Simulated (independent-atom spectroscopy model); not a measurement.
Simulated for a thin foil from relativistic binary-encounter-Bethe cross sections with tabulated yields, Coster-Kronig feeding and branching; no absorption or detector response. Only a fixed set of main lines is modelled (Kα, Kβ; from Sc Lℓ, Lη, Lα, Lβ1-4,6,15, Lγ1-3; from Gd Mα and Mβ, which are rough), and Siegbahn partners within 80 eV are merged at their weighted mean. Lines under 0.5 % are left out. Conditions: 60 keV beam, spectrum up to 40 keV.

Question: Every element of the compound shows at least one peak. Which elements are present, and in what ratio?

```
energy (keV)  relative intensity
       1.792                 1.3
       1.979               100.0
       2.042                33.2
       2.052                38.6
       2.124                13.7
       2.196                 2.2
       8.041                 2.2
       9.167                45.4
      10.510                 2.7
      10.525                0.54
      10.708                16.3
      10.868                 3.3
      10.919                 8.3
      12.513                 3.1
      12.841                0.68
      12.924                0.87
      15.691                 3.5
      15.775                 6.7
      17.662                 1.7
```

In this model the signal per atom, relative to the largest, is 0.665 for the peak at 2.042, 1.00 for the peak at 1.979.

Answer: ZrIr₂. Assignments: 1.792 Zr Lℓ, 1.979 Ir Mα1,2, 2.042 Zr Lα1,2, 2.052 Ir Mβ, 2.124 Zr Lβ1, 2.196 Zr Lβ3,4, 8.041 Ir Lℓ, 9.167 Ir Lα1,2, 10.510 Ir Lβ4, 10.525 Ir Lβ6, 10.708 Ir Lβ1, 10.868 Ir Lβ3, 10.919 Ir Lβ2,15, 12.513 Ir Lγ1, 12.841 Ir Lγ2, 12.924 Ir Lγ3, 15.691 Zr Kα2, 15.775 Zr Kα1, 17.662 Zr Kβ1,3. Intensity over signal per atom gives Zr 33.2/0.665 ≈ 50, Ir 100.0/1.00 ≈ 100, in the ratio 1 : 2.
